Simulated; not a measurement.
An input:

Input:
```yaml
crystal:
  lattice:
    - [-1.96045, 1.96045, 13.88]
    - [1.96045, -1.96045, 13.88]
    - [1.96045, 1.96045, -13.88]
  atoms:
    - { symbol: Si, position: [0.904539, 0.904539, 0.0] }
    - { symbol: Si, position: [0.452269, 0.952269, 0.5] }
    - { symbol: Si, position: [0.5, 0.5, 0.0] }
    - { symbol: Si, position: [0.047731, 0.547731, 0.5] }
    - { symbol: Si, position: [0.095461, 0.095461, 0.0] }
    - { symbol: Ge, position: [0.645533, 0.145533, 0.5] }
    - { symbol: Ge, position: [0.697767, 0.697767, 0.0] }
    - { symbol: Ge, position: [0.25, 0.75, 0.5] }
    - { symbol: Ge, position: [0.302233, 0.302233, 0.0] }
    - { symbol: Ge, position: [0.854467, 0.354467, 0.5] }
kpoints:
  mp_grid: { grid: [9, 9, 9] }
basis: { xc_grid: 2 }
hamiltonian:
  xc: pbe
  pseudopotentials: { kind: paw }
scf:
  occupations: { method: gaussian, width: 0.05 }
relax:
  f_tol: 0.02
  max_steps: 150
  cell: {}
output: { eigenvalues: true }
```

Q: How many symmetry operations and irreducible k-points will the run report?

A: 8 operations, 75 of 729 k-points.

Q: With a cutoff of 420 eV, how many plane waves at Γ?

A: 4211.

It took about 5 core-minutes (a rough figure) on shared server cores.

Space group I-4m2. The start of the workflow was typed in or built on a structure type; neither database checked (COD, Materials Project) lists it. Its standing as an ambient phase is unchecked. The cell was relaxed with PBE under the symmetry of its start; whether a distortion lowers the energy is not shown.

Potentials: the later of the program's two PAW sets.

The program is a plane-wave DFT code.
